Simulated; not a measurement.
hypothetical WTe2 (rutile type, space group P4_2/mnm)

```
WTe2
1.0
    6.59630     0.00000     0.00000
    0.00000     6.59630     0.00000
    0.00000     0.00000     3.57721
W Te
2 4
Cartesian
  3.29815   3.29815   1.78861
  0.00000   0.00000   0.00000
  5.17799   5.17799   1.78861
  1.87983   4.71647   0.00000
  4.71647   1.87983   0.00000
  1.41832   1.41832   1.78861
```

The slice is a (010) plane (indices of the conventional cell) through the point (0.000, 0.000, 0.000) (fractional), spanned by u = [001] and v = [100] in vectors of this cell: u (3.58 Å) and v (6.60 Å, at 90° to u). It covers one period; positions are fractions (u, v).

Level of theory: PBEsol (plane waves to 420 eV, PAW, scalar-relativistic). k mesh 7×7×13. Inside the PAW spheres the values are not all-electron values, and peaks at nuclei hang on which shells count as valence. Spin-orbit coupling is left out, though Te and W are heavy. WTe2 is run without spin polarisation. WTe2 was placed on the rutile prototype; in this space group it isn't among the measured cells at hand, so it is a hypothetical phase, unless it forms under other conditions; the measured ambient cells at hand have space group No. 31. WTe2 was relaxed with its symmetry unable to fall.

### Question
Sketch the valence electron density on this plane as a map.

### Answer
```
|999864433446899|
|998754433445789|
|887654433445678|
|665544444444556|
|444444444444444|
|443333333333334|
|333333333333333|
|222233333333222|
|222222222222222|
|111112222221111|
|111111111111111|
|000000000000000|
|000000000000000|
|000000000000000|
|000000000000000|
|000000000000000|
|111111111111111|
|111112222221111|
|222222222222222|
|222233333333222|
|333333333333333|
|443333333333334|
|444444444444444|
|665544444444556|
|887654433445678|
|998754433445789|
|999864433446899|
|999864433446899|
```
Scale: ten equal steps from -1.65 (start of '0') to 0.73 (end of '9'), in the order '0123456789'. Values: log₁₀ of the valence density in e/Å³. The map has 15 points along u (one character each, u = 0 at the left) and 28 along v (v = 0 in the bottom row). The scale is logarithmic, as a density can span decades between atoms and voids.
